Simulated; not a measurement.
## TlCl, one geometry under several settings

Structure: TlCl in a typed cell, space group Pm-3m, 2 atoms, 28.03 Å³ an atom.

Lattice in Å, fractional positions:
```yaml
crystal:
  lattice:
    - [3.82716, 0.00000, 0.00000]
    - [0.00000, 3.82716, 0.00000]
    - [0.00000, 0.00000, 3.82716]
  atoms:
    - { symbol: Tl, position: [0.00000, 0.00000, 0.00000] }
    - { symbol: Cl, position: [0.50000, 0.50000, 0.50000] }
```

DFT with all electrons, full-potential LAPW; PBE, scalar-relativistic, point nuclei, basis target 0.25 meV an atom. Sampling: 6×6×6 Γ-centred k-points, Fermi–Dirac smearing of 0.01 eV. No spin polarisation. The k mesh is on the coarse side. Atoms are numbered as listed.

Q: What stress does this run give?

A: 
All forces vanish by symmetry or stay under 0.004 eV/Å.

Pressure 1.45 GPa; stress xx yy zz yz xz xy (GPa, compression positive): 1.45 1.45 1.45 0.00 0.00 0.00.

Q: Against the first run, what changes with Dirac core shells (Cl 2p; Tl 2p 3p 4p 3d 4d 4f) and a basis target of 0.025 meV?

A: The pressure goes from 1.45 to 1.46 GPa (+0.009).

Q: Switch to spin–orbit coupling (the cores then go by Dirac's equation) and a basis target of 0.025 meV, geometry and mesh held. What moves?

A: The pressure goes from 1.45 to 1.27 GPa (-0.18).

Wall time of the runs with 2 atoms in the input: PBE single point (2 runs), 8 to 17 s each; PBE single point with spin-orbit coupling, 99 s. They ran on one thread (processor not recorded). Launch command: `dft run in.yaml --backend cpu --pin off --plain --threads 1 --events-out e.ndjson --runs-dir o`. This isn't a like-for-like benchmark. The hosts were shared, so the times are rough. The program was a development build.
